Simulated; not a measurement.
TiGeO in space group P4/nmm (No. 129; Ti on 2c, Ge on 2a, O on 2c), plane-wave PAW r²SCAN, all energies at zero smearing, with the estimated change up to a 700 eV cutoff added, with one set of potentials and settings (totals compare only within such a set). Cell of 6 atoms (2 Ti, 2 Ge, 2 O): -14754.984 eV.

```
element                            reference phase  E (eV/atom)
-------  -----------------------------------------  -----------
Ti                     P6/mmm, 3 atoms in the cell   -2504.3941
Ge                      Fd-3m, 2 atoms in the cell   -4302.9121
O        C2/m, 4 atoms in the cell, spin-polarised    -566.0346
```

Formation energy per atom, worked out: (-14754.984 − 2×(-2504.3941) − 2×(-4302.9121) − 2×(-566.0346))/6 = -1.384 eV/atom (-134 kJ per mol of atoms), at 0 K, without zero-point energy or fitted corrections.

The start of the workflow was typed in or built on a structure type; neither database checked (COD, Materials Project) lists it. Its standing as an ambient phase is unchecked. The cell was relaxed with r²SCAN under the symmetry of its start; its stability against distortions is not shown here. The workflow began spin-polarised and lost its moments. The volume moved by -18 % from the start of the relaxation. The references are the lowest solids computed at this level, not always the standard phases (solids in place of the gases).

Potentials: the earlier of the program's two PAW sets. The files were generated under PBE; for other functionals the program regenerates the frozen cores, and for LDA and PBEsol the local potential too.
